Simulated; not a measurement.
A run. Input:

Input:
```yaml
crystal:
  lattice:
    - [2.955004, 0.0, 0.0]
    - [0.0, 2.955004, 0.0]
    - [0.0, 0.0, 2.955004]
  atoms:
    - { symbol: Al, position: [0.0, 0.0, 0.0], spin: 0.0 }
    - { symbol: Ni, position: [0.5, 0.5, 0.5], spin: 2.0 }
kpoints:
  mp_grid: { grid: [11, 11, 11] }
basis: { xc_grid: 2 }
hamiltonian:
  xc: pbesol
  pseudopotentials: { kind: paw }
magnetization: { spin_polarized: true }
scf:
  occupations: { method: gaussian, width: 0.1 }
relax:
  f_tol: 0.02
  max_steps: 150
  cell: {}
output: { eigenvalues: true, populations: true }
```

Output (shortened):

```
Pseudopotential: Al, paw, valence charge 3
Pseudopotential: Ni, paw, valence charge 18
Functional definition: PBEsol
Crystal: 2 atoms, lattice volume = 25.803 Å³
Basis set: ecut = 420 eV, 485 PW (Γ), exchange–correlation on 40×40×40 points (8 copies of the dense FFT grid, shifted against one another)
Bands: 16, of which v1, the nominal top of the filled ones, is band 11 counted from 1 (10 counted from 0)
Symmetry: 48 space group operations
Space group: Pm-3m (ITA 221), of the structure as read, at distance tolerance 3.0e-5 Å
k-points: 56 of 1331
Starting moments: Σ|m| = 2 μB on 1 of 2 sites
Mixer restart at iter 1: flushing history
Mixer restart at iter 4: flushing history
WARN: the starting moments were not kept: the SCF closed with an absolute magnetisation of 2.5e-7 μB, where they sum to 2 μB in size (1 site) …
SCF 1 converged in 13 iterations: F = -6330.755907 eV  dr2 = 3.21e-11
relax step   1: F+E_penalty+E_count = -6330.75590720 eV  Δ(F+E_penalty+E_count) = +0.000e0 eV  max|allowed force component| = 0.0 eV/Å  Δτ_max = 0.0000 Å  P = -13.299 GPa  Ω = 25.803 Å³  (13 SCF iters, dr2 threshold 1.00e-7 eV, accepted)
Crystal: 2 atoms, lattice volume = 24.109 Å³
Basis set: ecut = 420 eV, 461 PW (Γ), exchange–correlation on 40×40×40 points (8 copies of the dense FFT grid, shifted against one another)
Starting moments: Σ|m| = 2 μB on 1 of 2 sites; this step starts from the density that it was given
the starting moments were not kept: the SCF closed with an absolute magnetisation of 8.8e-7 μB, where they sum to 2 μB in size (1 site) …
SCF 2 converged in 9 iterations: F = -6330.852600 eV  dr2 = 1.31e-9
relax step   2: F+E_penalty+E_count = -6330.85259975 eV  Δ(F+E_penalty+E_count) = -9.669e-2 eV  max|allowed force component| = 0.0 eV/Å  Δτ_max = 0.0000 Å  P = -4.312 GPa  Ω = 24.109 Å³  energy of the carried Pulay correction = +5.497e-4 eV  (9 SCF iters, dr2 …
Crystal: 2 atoms, lattice volume = 23.373 Å³
the starting moments were not kept: the SCF closed with an absolute magnetisation of 6.7e-7 μB, where they sum to 2 μB in size (1 site) …
SCF 3 converged in 9 iterations: F = -6330.861245 eV  dr2 = 4.61e-9
relax step   3: F+E_penalty+E_count = -6330.86124478 eV  Δ(F+E_penalty+E_count) = -8.645e-3 eV  max|allowed force component| = 0.0 eV/Å  Δτ_max = 0.0000 Å  P = +0.799 GPa  Ω = 23.373 Å³  energy of the carried Pulay correction = +8.003e-4 eV  (9 SCF iters, dr2 …
Crystal: 2 atoms, lattice volume = 23.480 Å³
the starting moments were not kept: the SCF closed with an absolute magnetisation of 5.7e-7 μB, where they sum to 2 μB in size (1 site) …
SCF 4 converged in 8 iterations: F = -6330.861474 eV  dr2 = 5.11e-8
relax step   4: F+E_penalty+E_count = -6330.86147423 eV  Δ(F+E_penalty+E_count) = -2.295e-4 eV  max|allowed force component| = 0.0 eV/Å  Δτ_max = 0.0000 Å  P = -0.001 GPa  Ω = 23.480 Å³  energy of the carried Pulay correction = +7.633e-4 eV  (8 SCF iters, dr2 …
Crystal: 2 atoms, lattice volume = 23.480 Å³
the starting moments were not kept: the SCF closed with an absolute magnetisation of 1.6e-10 μB, where they sum to 2 μB in size (1 site) …
SCF 5 converged in 10 iterations: F = -6330.860820 eV  dr2 = 1.57e-12
relax step   5: F+E_penalty+E_count = -6330.86082023 eV  Δ(F+E_penalty+E_count) = +6.540e-4 eV  max|allowed force component| = 0.0 eV/Å  Δτ_max = 0.0000 Å  P = -0.011 GPa  Ω = 23.480 Å³  stress off target by 1.09e-2 GPa  SCF on the basis re-selected at this …
the relaxation's final electronic state is not compared with the one that a single-point calculation of its input finds at the relaxed geometry …
SCF converged after 10 iterations
Magnetization:  0.0000 μB (10.5000 up, 10.5000 down)
Absolute magnetization: 0.0000 μB (∫|ρ↑−ρ↓|, with the PAW one-centre terms)
Spin contamination: 0.0000 ħ² per cell (⟨S²⟩ above its minimum at these occupations)
Per-site moments (μB) at R_I (Å): [(-2.308053513736611e-11, 1.0229521488376312), (-8.611086725931586e-11, 1.0229521488376312)]
Free energy (F): -6330.860820 eV
Harris-Foulkes:  -6330.860820 eV  (|F-HF|=9.09e-13)
Internal energy: -6330.854768 eV  (E = F + TS)
E sigma→0 (E₀):  -6330.857794 eV
Entropy (-TS):   -0.006053 eV (-3.026 meV/atom)
Fermi energy:    14.165095 eV
--- Per-component energies (eV) ---
  E_band       = -331.820930
  E_kinetic    = 312.132083
  E_local      = -4421.170583  (includes V_loc(G=0)·N_el)
  E_nonlocal   = 648.826818
  E_hartree    = 1901.258758
  E_xc         = -125.882724
  E_vxc        = -141.108985  (∫ρ·V_xc dr)
  E_paw        = -2052.889908  (= ΣΔE_a)
  E_vpaw       = -533.018284  (= ΣTr[D̂ρ^β])
  E_aug_tail   = 0.000394  (compensation charges beyond the density's cutoff)
  E_ewald      = -2593.346033
  E_core_change = 0.216428  (= ΣΔE_core)
  E_smearing   = -0.006053  (= −TS)
  E_closure    =  0.000000  (closes the sum)
  Σ components = -6330.860820   (vs F -6330.860820, Δ=0.00e0)
--- Forces (eV/Å), atoms counted from 1 ---
  atom   1  Al     0.00000000     0.00000000     0.00000000
  atom   2  Ni     0.00000000     0.00000000     0.00000000
  max |Σ_I F_I| component: 0.0 eV/Å
--- Stress (GPa, compression-positive) ---
       -0.010935       0.000000       0.000000
        0.000000      -0.010935       0.000000
        0.000000       0.000000      -0.010935
  P = ⅓ Tr σ = -0.0109 GPa (-0.109 kbar)
--- Band table (eV; the first three rows and the last of 112) ---
  k-point 0 ↑: bands = ["-88.8627", "-49.4112", "-49.4112", "-49.4112", "2.8752", "10.8409", "10.8409", "12.6048", "12.6048", "12.6048", "19.7140", "19.7140", "19.7140", "22.3428", "22.3428", "28.1834"]
  k-point 1 ↑: bands = ["-88.8626", "-49.4132", "-49.4111", "-49.4111", "3.0293", "10.8277", "10.8778", "12.5371", "12.5371", "12.6121", "18.3038", "19.9171", "19.9171", "22.3482", "23.5942", "28.7242"]
  k-point 2 ↑: bands = ["-88.8622", "-49.4186", "-49.4107", "-49.4107", "3.4882", "10.7205", "10.9785", "12.3656", "12.3656", "12.6318", "16.2810", "20.4962", "20.4962", "22.3636", "25.0921", "30.4330"]
  k-point 55 ↓: bands = ["-88.8581", "-49.4314", "-49.4314", "-49.4314", "9.8629", "10.0200", "10.0200", "13.0818", "13.0818", "15.1883", "16.0881", "16.0881", "17.9084", "18.9937", "18.9937", "19.7297"]
--- Relaxed structure (4 steps of the walk, 4 accepted, 1 SCFs on fresh bases) ---
  F+E_penalty+E_count = -6330.86082023 eV   max|allowed force component| = 0.0 eV/Å   (the final SCF, on the basis selected at the relaxed cell)
  cell:  # Å, volume = 23.4802 Å³
    - [2.8635233866643026, 0.0, 0.0]
    - [0.0, 2.8635233866643026, 0.0]
    - [0.0, 0.0, 2.8635233866643026]
  atoms:
    - { symbol: Al, position: [0.0, -1.2349271780498019e-48, -2.4698543560996038e-48] }
    - { symbol: Ni, position: [0.5, 0.5, 0.5] }
--- Löwdin populations: 2 sites ---
  site symbol       q [e]    m [muB]
     0     Al      3.2933     0.0000
     1     Ni     17.5259     0.0000
  spilling = 0.008611 (of n_electrons = 21.000000)
```

Cost: around 24 core-seconds (rough) on shared cores.

The cell was relaxed with PBEsol under the symmetry of its start. The workflow began spin-polarised and lost its moments.

Potentials: the later of the program's two PAW sets.

The program is a plane-wave DFT code.
